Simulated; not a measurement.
Input file for the program:

Input:
```yaml
crystal:
  lattice:
    - [3.6045366645, 0.0, 0.0]
    - [0.0, 5.073285149, 0.0]
    - [-3.5158045725, 0.0, 4.5261549195]
  atoms:
    - { symbol: Ag, position: [0.0, 0.5, 0.5] }
    - { symbol: Ag, position: [0.0, 0.0, 0.0] }
    - { symbol: F, position: [0.7457498944, 0.2239588507, 0.1746347198] }
    - { symbol: F, position: [0.2542501056, 0.7760411493, 0.8253652802] }
    - { symbol: F, position: [0.2542501056, 0.7239588507, 0.3253652802] }
    - { symbol: F, position: [0.7457498944, 0.2760411493, 0.6746347198] }
kpoints:
  mp_grid: { grid: [14, 8, 9] }
basis: { xc_grid: 2 }
hamiltonian:
  xc: lda
  pseudopotentials: { kind: paw }
scf:
  occupations: { method: gaussian, width: 0.05 }
relax:
  f_tol: 0.002
  max_steps: 150
  cell: { stress_tol: 0.1 }
output: { eigenvalues: true }
```

Output (shortened):

```
Pseudopotential: Ag, paw, valence charge 19
Pseudopotential: F, paw, valence charge 7
Functional definition: SPW92
Crystal: 6 atoms, lattice volume = 82.769 Å³
Basis set: ecut = 420 eV, 1619 PW (Γ), exchange–correlation on 50×72×80 points (8 copies of the dense FFT grid, shifted against one another)
Bands: 40, of which v1, the nominal top of the filled ones, is band 33 counted from 1 (32 counted from 0)
Symmetry: 4 space group operations
Space group: P21/c (ITA 14), of the structure as read, at distance tolerance 4.4e-5 Å
k-points: 320 of 1008
SCF iter   1: F=—  HF=-18086.618384 eV  |F-HF|=—  |Δ(HF+E_count)|=         —  Δρ=1.96e-2  dr2=2.20e-1  ethr=1.77e-3  ⟨swp⟩=6.3  Hψ=49933  notcnv=0  defer=75
preconditioner: auto → LDOS
SCF iter   2: F=—  HF=-18086.626639 eV  |F-HF|=—  |Δ(HF+E_count)|=   8.25e-3  Δρ=2.17e-2  dr2=2.21e-1  ethr=3.34e-4  ⟨swp⟩=3.0  Hψ=27658  notcnv=0  defer=644
SCF iter   3: F=—  HF=-18086.546923 eV  |F-HF|=—  |Δ(HF+E_count)|=   7.97e-2  Δρ=1.03e-3  dr2=4.50e-4  ethr=3.34e-4  ⟨swp⟩=2.1  Hψ=21402  notcnv=0  defer=644
SCF iter   4: F=—  HF=-18086.546847 eV  |F-HF|=—  |Δ(HF+E_count)|=   7.56e-5  Δρ=4.34e-4  dr2=1.42e-4  ethr=6.81e-7  ⟨swp⟩=2.1  Hψ=16351  notcnv=0  defer=644
SCF iter   5: F=—  HF=-18086.546816 eV  |F-HF|=—  |Δ(HF+E_count)|=   3.05e-5  Δρ=1.78e-4  dr2=2.13e-5  ethr=2.16e-7  ⟨swp⟩=2.4  Hψ=17552  notcnv=0  defer=644
SCF iter   6: F=—  HF=-18086.546811 eV  |F-HF|=—  |Δ(HF+E_count)|=   5.13e-6  Δρ=3.34e-5  dr2=5.28e-7  ethr=3.23e-8  ⟨swp⟩=2.7  Hψ=17888  notcnv=0  defer=644
SCF iter   7: F=-18086.546811 eV  HF=-18086.546811 eV  |F-HF|=1.57e-8  |Δ(HF+E_count)|=   1.44e-7  Δρ=7.18e-6  dr2=2.00e-8  ethr=1.52e-10  ⟨swp⟩=8.7  Hψ=52906  notcnv=0
SCF 1 converged in 7 iterations: F = -18086.546811 eV  dr2 = 2.00e-8
relax step   1: F+E_penalty+E_count = -18086.54681117 eV  Δ(F+E_penalty+E_count) = +0.000e0 eV  max|allowed force component| = 4.589e-3 eV/Å  Δτ_max = 0.0000 Å  P = -0.010 GPa  Ω = 82.769 Å³  (7 SCF iters, dr2 threshold 1.00e-7 eV, accepted)
Crystal: 6 atoms, lattice volume = 82.712 Å³
iter 1 solved again at ethr=3.92e-8 eV; its pass at ethr=3.10e-3 eV (dr2=2.59e-5 eV) is discarded
SCF iter   1: F=—  HF=-18086.547175 eV  |F-HF|=—  |Δ(HF+E_count)|=         —  Δρ=3.18e-4  dr2=2.65e-5  ethr=3.92e-8  ⟨swp⟩=2.0  Hψ=54309  notcnv=0
preconditioner: auto → LDOS
SCF iter   2: F=—  HF=-18086.547171 eV  |F-HF|=—  |Δ(HF+E_count)|=   3.81e-6  Δρ=1.13e-4  dr2=5.17e-6  ethr=3.92e-8  ⟨swp⟩=2.0  Hψ=20274  notcnv=0
SCF iter   3: F=—  HF=-18086.547168 eV  |F-HF|=—  |Δ(HF+E_count)|=   3.06e-6  Δρ=4.32e-5  dr2=1.11e-6  ethr=7.84e-9  ⟨swp⟩=2.0  Hψ=19586  notcnv=0
SCF iter   4: F=—  HF=-18086.547168 eV  |F-HF|=—  |Δ(HF+E_count)|=   1.88e-7  Δρ=2.15e-5  dr2=3.63e-7  ethr=1.68e-9  ⟨swp⟩=3.0  Hψ=24023  notcnv=0
SCF iter   5: F=—  HF=-18086.547168 eV  |F-HF|=—  |Δ(HF+E_count)|=   9.09e-8  Δρ=1.03e-5  dr2=6.03e-8  ethr=5.49e-10  ⟨swp⟩=2.1  Hψ=18772  notcnv=0
SCF iter   6: F=-18086.547168 eV  HF=-18086.547168 eV  |F-HF|=5.64e-10  |Δ(HF+E_count)|=   1.55e-8  Δρ=1.31e-6  dr2=7.25e-10  ethr=1.99e-12  ⟨swp⟩=3.3  Hψ=51919  notcnv=0
SCF 2 converged in 6 iterations: F = -18086.547168 eV  dr2 = 7.25e-10
relax step   2: F+E_penalty+E_count = -18086.54716757 eV  Δ(F+E_penalty+E_count) = -3.564e-4 eV  max|allowed force component| = 2.849e-3 eV/Å  Δτ_max = 0.0011 Å  P = +0.016 GPa  Ω = 82.712 Å³  energy of the carried Pulay correction = +3.040e-4 eV  (6 SCF …
Crystal: 6 atoms, lattice volume = 82.673 Å³
Basis set: ecut = 420 eV, 1623 PW (Γ), exchange–correlation on 50×72×80 points (8 copies of the dense FFT grid, shifted against one another)
iter 1 solved again at ethr=1.27e-7 eV; its pass at ethr=3.10e-3 eV (dr2=8.36e-5 eV) is discarded
SCF iter   1: F=—  HF=-18086.547450 eV  |F-HF|=—  |Δ(HF+E_count)|=         —  Δρ=6.69e-4  dr2=9.82e-5  ethr=1.27e-7  ⟨swp⟩=2.1  Hψ=54349  notcnv=0
preconditioner: auto → LDOS
SCF iter   2: F=—  HF=-18086.547424 eV  |F-HF|=—  |Δ(HF+E_count)|=   2.66e-5  Δρ=2.30e-4  dr2=2.08e-5  ethr=1.27e-7  ⟨swp⟩=2.0  Hψ=22098  notcnv=0
SCF iter   3: F=—  HF=-18086.547416 eV  |F-HF|=—  |Δ(HF+E_count)|=   7.29e-6  Δρ=5.35e-5  dr2=1.34e-6  ethr=3.15e-8  ⟨swp⟩=2.0  Hψ=19661  notcnv=0
SCF iter   4: F=—  HF=-18086.547416 eV  |F-HF|=—  |Δ(HF+E_count)|=   5.55e-7  Δρ=2.38e-5  dr2=4.12e-7  ethr=2.03e-9  ⟨swp⟩=2.0  Hψ=20383  notcnv=0
SCF iter   5: F=—  HF=-18086.547416 eV  |F-HF|=—  |Δ(HF+E_count)|=   9.42e-8  Δρ=1.30e-5  dr2=1.21e-7  ethr=6.25e-10  ⟨swp⟩=2.2  Hψ=19859  notcnv=0
SCF iter   6: F=—  HF=-18086.547416 eV  |F-HF|=—  |Δ(HF+E_count)|=   2.75e-8  Δρ=4.54e-6  dr2=1.15e-8  ethr=1.83e-10  ⟨swp⟩=2.4  Hψ=18912  notcnv=0
SCF iter   7: F=-18086.547416 eV  HF=-18086.547416 eV  |F-HF|=8.00e-11  |Δ(HF+E_count)|=   3.54e-9  Δρ=3.95e-7  dr2=9.90e-11  ethr=1.00e-12  ⟨swp⟩=2.9  Hψ=51786  notcnv=0
SCF 3 converged in 7 iterations: F = -18086.547416 eV  dr2 = 9.90e-11
relax step   3: F+E_penalty+E_count = -18086.54741556 eV  Δ(F+E_penalty+E_count) = -2.480e-4 eV  max|allowed force component| = 4.538e-4 eV/Å  Δτ_max = 0.0023 Å  P = -0.010 GPa  Ω = 82.673 Å³  energy of the carried Pulay correction = +5.113e-4 eV  (7 SCF …
Crystal: 6 atoms, lattice volume = 82.673 Å³
iter 1 solved again at ethr=2.05e-7 eV; its pass at ethr=3.10e-3 eV (dr2=1.35e-4 eV) is discarded
SCF iter   1: F=—  HF=-18086.546882 eV  |F-HF|=—  |Δ(HF+E_count)|=         —  Δρ=3.73e-5  dr2=1.14e-7  ethr=2.05e-7  ⟨swp⟩=3.0  Hψ=77894  notcnv=0
preconditioner: auto → LDOS
SCF iter   2: F=—  HF=-18086.546883 eV  |F-HF|=—  |Δ(HF+E_count)|=   1.48e-6  Δρ=7.76e-6  dr2=2.16e-8  ethr=1.72e-10  ⟨swp⟩=2.0  Hψ=20827  notcnv=0
SCF iter   3: F=—  HF=-18086.546883 eV  |F-HF|=—  |Δ(HF+E_count)|=   4.99e-9  Δρ=4.02e-6  dr2=7.19e-9  ethr=3.28e-11  ⟨swp⟩=2.0  Hψ=20817  notcnv=0
SCF iter   4: F=—  HF=-18086.546883 eV  |F-HF|=—  |Δ(HF+E_count)|=   2.41e-9  Δρ=8.96e-7  dr2=3.23e-10  ethr=1.09e-11  ⟨swp⟩=2.0  Hψ=19190  notcnv=0
SCF iter   5: F=-18086.546883 eV  HF=-18086.546883 eV  |F-HF|=1.46e-11  |Δ(HF+E_count)|=  1.09e-10  Δρ=1.55e-7  dr2=1.23e-11  ethr=1.00e-12  ⟨swp⟩=4.1  Hψ=41042  notcnv=0
SCF 4 converged in 5 iterations: F = -18086.546883 eV  dr2 = 1.23e-11
relax step   4: F+E_penalty+E_count = -18086.54688328 eV  Δ(F+E_penalty+E_count) = +5.323e-4 eV  max|allowed force component| = 4.352e-4 eV/Å  Δτ_max = 0.0000 Å  P = -0.022 GPa  Ω = 82.673 Å³  stress off target by 6.57e-2 GPa  SCF on the basis re-selected at …
basis re-selected at this cell: Δ(F+E_penalty+E_count) = +5.323e-4 eV, ΔP = -0.011 GPa vs the last step
the relaxation is at rest under the 4 symmetry operations that the run kept from its start: a minimum is not shown …
SCF converged after 5 iterations
Stability not checked: this state was not tested for a lower state beside it, because too few of the mixer's solves of this state at the end of the SCF gave a …
Free energy (F): -18086.546883 eV
Harris-Foulkes:  -18086.546883 eV  (|F-HF|=1.46e-11)
Internal energy: -18086.543200 eV  (E = F + TS)
E sigma→0 (E₀):  -18086.545042 eV
Entropy (-TS):   -0.003683 eV (-0.614 meV/atom)
Fermi energy:    6.469451 eV
--- Per-component energies (eV) ---
  E_band       = -909.098821
  E_kinetic    = 1864.902880
  E_local      = -8205.085056  (includes V_loc(G=0)·N_el)
  E_nonlocal   = 481.564525
  E_hartree    = 3452.449233
  E_xc         = -672.849636
  E_vxc        = -864.576551  (∫ρ·V_xc dr)
  E_paw        = -8288.928782  (= ΣΔE_a)
  E_vpaw       = -1090.812193  (= ΣTr[D̂ρ^β])
  E_aug_tail   = 0.008716  (compensation charges beyond the density's cutoff)
  E_ewald      = -6720.507703
  E_core_change = 1.902622  (= ΣΔE_core)
  E_smearing   = -0.003683  (= −TS)
  E_closure    =  0.000000  (closes the sum)
  Σ components = -18086.546883   (vs F -18086.546883, Δ=0.00e0)
  [band-id]    e_kinetic+e_local+e_nonlocal+2·e_hartree+e_vxc+e_vpaw+e_augmentation_tail = -909.099212   (vs E_band -909.098821, Δ=-3.90e-4)
--- Forces (eV/Å), atoms counted from 1 ---
  atom   1  Ag     0.00000000     0.00000000     0.00000000
  atom   2  Ag     0.00000000     0.00000000     0.00000000
  atom   3  F      0.00043519     0.00017861     0.00034405
  atom   4  F     -0.00043519    -0.00017861    -0.00034405
  atom   5  F     -0.00043519     0.00017861    -0.00034405
  atom   6  F      0.00043519    -0.00017861     0.00034405
  max |Σ_I F_I| component: 0.00e0 eV/Å
--- Stress (GPa, compression-positive) ---
        0.004751       0.000000       0.035277
        0.000000      -0.021225       0.000000
        0.035277       0.000000      -0.048037
  P = ⅓ Tr σ = -0.0215 GPa (-0.215 kbar)
--- Band table (eV; the first three rows and the last of 320) ---
  k-point 0: bands = ["-84.0821", "-84.0819", "-47.8360", "-47.8333", "-47.7841", "-47.7809", "-47.2821", "-47.2820", "-16.0618", "-15.5663", "-15.5408", "-15.3851", "-0.6748", "-0.5682", "0.6735", "0.8637", "1.4177", "1.5945", "2.0797", "2.2745", "3.1803", …
  k-point 1: bands = ["-84.0821", "-84.0819", "-47.8359", "-47.8334", "-47.7840", "-47.7810", "-47.2821", "-47.2820", "-16.0434", "-15.5690", "-15.5405", "-15.4031", "-0.6307", "-0.5060", "0.7078", "0.8853", "1.4153", "1.5308", "1.9694", "2.2311", "2.8933", …
  k-point 2: bands = ["-84.0821", "-84.0819", "-47.8357", "-47.8337", "-47.7837", "-47.7813", "-47.2821", "-47.2821", "-15.9902", "-15.5810", "-15.5396", "-15.4503", "-0.5011", "-0.3254", "0.7786", "0.9172", "1.4038", "1.4213", "1.6802", "2.1436", "2.5393", …
  k-point 319: bands = ["-84.0819", "-84.0819", "-47.8345", "-47.8345", "-47.7855", "-47.7855", "-47.2839", "-47.2839", "-15.6667", "-15.6667", "-15.5662", "-15.5662", "-0.2529", "-0.2529", "1.0444", "1.0444", "1.3901", "1.3901", "2.1110", "2.1110", "2.2848", …
--- Relaxed structure (3 steps of the walk, 3 accepted, 1 SCFs on fresh bases) ---
  F+E_penalty+E_count = -18086.54688328 eV   max|allowed force component| = 4.352e-4 eV/Å   (the final SCF, on the basis selected at the relaxed cell)
  cell:  # Å, volume = 82.6727 Å³
    - [3.608589586664762, 0.0, -0.0034419796965914776]
    - [0.0, 5.0750989386701955, 0.0]
    - [-3.5240797596854083, 0.0, 4.5175548843575095]
  atoms:
    - { symbol: Ag, position: [0.0, 0.5, 0.5000000000000001] }
    - { symbol: Ag, position: [0.0, 0.0, 0.0] }
    - { symbol: F, position: [0.745159831499635, 0.22339379349047384, 0.17433328753895772] }
    - { symbol: F, position: [0.2548401685003653, 0.7766062065095263, 0.8256667124610426] }
    - { symbol: F, position: [0.25484016850036506, 0.7233937934904737, 0.32566671246104234] }
    - { symbol: F, position: [0.7451598314996352, 0.27660620650952616, 0.6743332875389578] }
```

Cost: roughly 3 core-minutes on shared cores.

Space group P2_1/c. The workflow started from a Materials Project entry (that database holds measured and hypothetical structures alike); the Crystallography Open Database files this formula in space group No. 14, but the cells were not matched. It is not the ambient phase of AgF₂, which is orthorhombic (Pbca). The cell was relaxed with LDA under the symmetry of its start; whether a distortion lowers the energy is not shown. The run is not spin-polarised and ends as a metal, whereas silver(II) is a d⁹ ion with an unpaired electron and AgF₂ in its ambient phase is an antiferromagnetic insulator: no magnetic order was tried here, so the energy, bands and cell are those of the non-magnetic state. The AgF₂ layers are joined by longer Ag–F contacts, not by dispersion alone; no dispersion correction was used. Scalar-relativistic: spin–orbit coupling is off unless named, which matters more the heavier the elements.

Potentials: the later of the program's two PAW sets.

The program is a plane-wave DFT code.
